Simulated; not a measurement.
# AgAt (space group F-43m, from a cell of AgI), explained

Computed with an electronic-structure code (plane waves, PAW, 600 eV cutoff): r²SCAN, scalar-relativistic, no spin polarisation, 8×8×8 k-mesh, Gaussian smearing of 0.05 eV. The datasets are the program's generated set soft_2.

The start was a prototype's sites filled with these elements, not a measured cell.

The relaxed structure (symmetry read at 0.01 Å). Symmetry: F-43m, No. 216, cubic system. The conventional cell has a = 6.762 Å, b = 6.762 Å, c = 6.762 Å, α = 90.00°, β = 90.00°, γ = 90.00°. Around Ag (site symmetry -43m) lie 4 At at 2.93 Å. At (site symmetry -43m) is surrounded by 4 Ag at 2.93 Å. (Neighbours are counted to 15 % beyond the shortest distance.)

Task: Should it be a metal or an insulator?

Result: Formal charges Ag⁺, At⁻ balance and leave closed shells on every ion, so a band insulator is expected, and the gap is 0.92 eV.

Task: What kind of gap is it?

Result: It is direct, 0.92 eV. Within 0.6 eV of the edges the projected states are 72 % At 6p at the top of the valence band and 71 % Ag 5s at the bottom of the conduction band. Spin–orbit coupling, left out here, shifts 6p levels by as much as this gap and could close it. The valence edge mixes anion p with metal states, so the bond is partly covalent and the gap isn't a plain transfer from At to Ag.

Task: How ionic is it?

Result: Bader charges against formal ones: Ag +0.25 (+1), At −0.25 (−1). The cations give up 25 % of the formal charge; Bader charges stay under formal ones because the anions' density reaches into the cations' basins, the more so the higher the formal charge and the softer the anion.

Task: How stiff is it, in energy terms?

Result: B0·V0 = 27.0 GPa × 38.65 Å³ = 6.52 eV/atom sets the scale: near the minimum ΔE ≈ ½ B0 V0 x², with x = V/V0 − 1, and a pressure of 0.27 GPa squeezes the volume by about 1 %. At the ends of the curve: x = −4.0 % predicts 5.3 meV/atom and the run gives 5.7; x = +7.0 % predicts 15.9 meV/atom and the run gives 13.8. The curve is steeper than the parabola on the compressed side and flatter on the expanded side: the bulk modulus rises with pressure.

Task: Which Debye temperature follows from the elastic moduli?

Result: K = 27 GPa and G = 4.5 GPa (Hill). With a density of 6.830 g/cm³ (mean mass 158.9 u, 38.64 Å³/atom), K = 27.09 and G = 4.52 GPa from the unrounded constants, v_l = √((K + 4G/3)/ρ) = 2200 m/s and v_t = √(G/ρ) = 810 m/s. The mean [(1/v_l³ + 2/v_t³)/3]^(−1/3) is 920 m/s, and θ_D = (ħ/k_B)(6π²/V)^(1/3) v_m ≈ 81 K, with V the volume an atom.

All results together:

- Volume: 38.64 Å³/atom
- Band gap: 0.92 eV
- Smallest direct gap: 0.92 eV
- Bader charges: Ag 0.25; At -0.25 e
- Formation energy from the elements (0 K, uncorrected): -0.16 eV/atom
- Bulk modulus (Birch–Murnaghan): 27 GPa
- Pressure derivative B0′: 5.3
- Shear modulus (Hill): 4.5 GPa
- Young's modulus: 12.9 GPa
- Poisson's ratio: 0.42
- Elastically stable: yes

Semilocal functionals underestimate band gaps, commonly by a third or more. These numbers lack spin–orbit coupling. The cutoff lies a little under the one recommended for one of the datasets.

Wall times with 2 atoms in the input, where recorded: r2SCAN single point (6 runs), 14 to 71 s each; r2SCAN elastic-constant run, 5.9 min. They ran on 2 threads of Arm Neoverse N1. Launch command: `dft run input.yaml --threads 2 --pin off --max-ram 3072MiB --backend cpu --events-out ev --progress --plain --runs-dir out`. The times give a sense of scale, and aren't a controlled comparison. The hosts were shared, and the program was a development build.
